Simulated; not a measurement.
BaSe:
```
CELL_PARAMETERS angstrom
      0.00000     3.32353     3.32353
      3.32353     0.00000     3.32353
      3.32353     3.32353     0.00000
ATOMIC_POSITIONS crystal
  Ba 0.00000 0.00000 0.00000
  Se 0.50000 0.50000 0.50000
```

Tensor components refer to the Cartesian frame of this cell.

Give the high-frequency dielectric tensor and the Born effective charge tensors of the independent atoms from DFPT, plane-wave PAW r²SCAN.


ε∞:
```
4.75  0.00  0.00
0.00  4.75  0.00
0.00  0.00  4.75
```
Z* of atom 1 (Ba), rows: field, columns: displacement, in e:
```
2.53  0.00  0.00
0.00  2.53  0.00
0.00  0.00  2.53
```
Z* of atom 2 (Se), rows: field, columns: displacement, in e:
```
-2.53   0.00   0.00
 0.00  -2.53   0.00
 0.00   0.00  -2.53
```

Static charges for comparison (Bader): Ba1 +1.45, Se2 -1.45 e. Born charges measure polarisation by displacement and can exceed these by far.

Space group Fm-3m (rock salt). Symmetry was held in the r²SCAN relaxation; phonons on a q-mesh show no instability. Spin–orbit coupling is left out wherever it is not named.

Potentials: the later of the program's two PAW sets.
